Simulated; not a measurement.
## Formation energy of MoSi2-type PaCl2

Method: PBE, scalar-relativistic; collinear spin; PAW, 420 eV, 14×14×14 k-mesh, Gaussian smearing of 0.05 eV; PAW files: the program's generated set soft_2.

The start was a prototype's sites filled with these elements, not a measured cell.

Symmetry: I4/mmm, No. 139, tetragonal system. Conventional cell: a = 3.440 Å, b = 3.440 Å, c = 14.082 Å, α = 90.00°, β = 90.00°, γ = 90.00°. Around Pa (site symmetry 4/mmm) lie 8 Cl at 2.94 Å. Around Cl (site symmetry 4mm) lie 4 Pa at 2.94 Å and 1 Cl at 3.29 Å. (Neighbours are counted to 15 % beyond the shortest distance.)

The elements were computed in their standard states (gases as isolated molecules) with the same datasets, cutoff and functional (metals past bismuth relaxed, though not below 94.5 % of their measured volumes, the rest of the way estimated from pressure and bulk modulus). The compound's run is ferromagnetic, with site spin moments Pa 1.37 μB. Absolute energies hang on the potentials; compare differences alone.

Energy of the relaxed cell (3 atoms, smearing extrapolated to zero): -15810.752 eV. Elements, in eV/atom: Pa -13647.811, Cl -1079.444.

Q: What is the formation energy?

A: [-15810.752 − (1 × -13647.811 + 2 × -1079.444)] / 3 = -1.35 eV/atom, or -130 kJ per mole of atoms.

The value is for 0 K, without zero-point energy and without any correction for the binding of gas molecules. Uncorrected semilocal values for oxides, chalcogenides and halides often miss by tenths of an eV an atom. A negative value shows stability against the elements alone, not against other compounds or structures.

Semilocal functionals without a Hubbard U often give a metal, as here, for f-electron compounds that are insulators. For elements this heavy, spin–orbit coupling would shift levels and gaps; it isn't included here. Site moments are of spin, integrated over atomic spheres. The structure is built of weakly bound layers, and this functional has no dispersion term, so their spacing and all that hangs on it (volume, the soft elastic constants, low modes, dielectric constants) are poorly given. Only parallel moments were tried, so the real magnetic order may be another.

Time and hardware: the run behind this (3 atoms in its input, 2 SCF iterations) took 3.2 min (wall time) on 2 threads (processor not recorded). The program was a development build.
